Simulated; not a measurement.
ScF3 (ReO3 type, Pm-3m), the unnamed program at the PBEsol level (PAW): ε∞ = 2.25, cell volume 65.03 Å³. Infrared-active transverse modes:

```tsv
ω_TO (cm⁻¹)	oscillator strength S_xx (e²/amu)
192.6	0.1850
448.1	0.5946
```

Task: Compute the static dielectric constant.

Result: Each mode adds (4.921e7/V) S/ω²: 3.77, 2.24. So ε0 = 8.27.

The first step of the workflow began from a Materials Project structure, measured or hypothetical; the Crystallography Open Database files this formula in space group No. 221, but the cells were not matched. Whether it is the stable phase at ambient conditions was not checked. The cell was relaxed with PBEsol under the symmetry of its start; its stability against distortions is not shown here. The run is not spin-polarised.

Potentials: the earlier of the program's two PAW sets. The files were generated under PBE; for other functionals the program regenerates the frozen cores, and for LDA and PBEsol the local potential too.
